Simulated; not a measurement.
The relaxed structure here is a generated cell of WC: the first start was made by placing the elements on the sites of a structure type, and the end was not matched to a known phase here, so it may be hypothetical. Known forms of WC include space group No. 187.

A relaxed structure of WC. Space group P4/nmm (No. 129). Calculation: PBEsol (plane waves to 420 eV, PAW, scalar-relativistic).

```cif
data_C2W2
_chemical_formula_sum 'W2 C2'
_space_group_name_H-M_alt 'P 1'
_space_group_IT_number 1
_cell_length_a 3.04148
_cell_length_b 3.04148
_cell_length_c 4.43983
_cell_angle_alpha 90.000
_cell_angle_beta 90.000
_cell_angle_gamma 90.000
loop_
_space_group_symop_operation_xyz
  'x, y, z'
loop_
_atom_site_label
_atom_site_type_symbol
_atom_site_fract_x
_atom_site_fract_y
_atom_site_fract_z
_atom_site_occupancy
W1 W 0.00000 0.50000 0.77839 1
W2 W 0.50000 0.00000 0.22161 1
C1 C 0.00000 0.50000 0.27494 1
C2 C 0.50000 0.00000 0.72506 1
```

For WC, the volume per atom is 10.27 Å³ and the density comes out as 15.84 g/cm³. The band gap is no gap (metallic), the density of states at the Fermi level is about 0.45 states/eV/atom (0.05 eV Fermi–Dirac broadening, 15×15×11 k-mesh) and the shortest distances is C–W 2.16 Å; W–W 2.92 Å; C–C 2.94 Å. The k-mesh comes out as 15×15×11.

Band energies at high-symmetry points (eV from the Fermi level; labels of this space group; no spin-orbit coupling), from −5 eV up to 3.3 eV:

```csv
point,energies
Γ,-2.88 -2.88 -2.80 -1.72 -1.72 -1.01 -1.01 -0.86 -0.70 -0.42 1.22 3.08 3.08
X,-0.15 -0.15 1.51 1.51 2.02 2.02
M,-4.89 -4.89 -2.66 -2.66 -2.49 -2.49 1.31 1.31 2.75 2.75 3.15 3.15
Z,-3.98 -3.52 -3.52 -2.39 -2.39 -0.27 0.66 0.71 0.71
R,1.27 1.27 1.29 1.29 2.02 2.02
A,-1.27 -1.27 2.65 2.65 2.75 2.75
```

No spin polarisation in the result.

The run could not lose the symmetry of its start: the end is stationary, and may be a saddle point rather than a minimum.
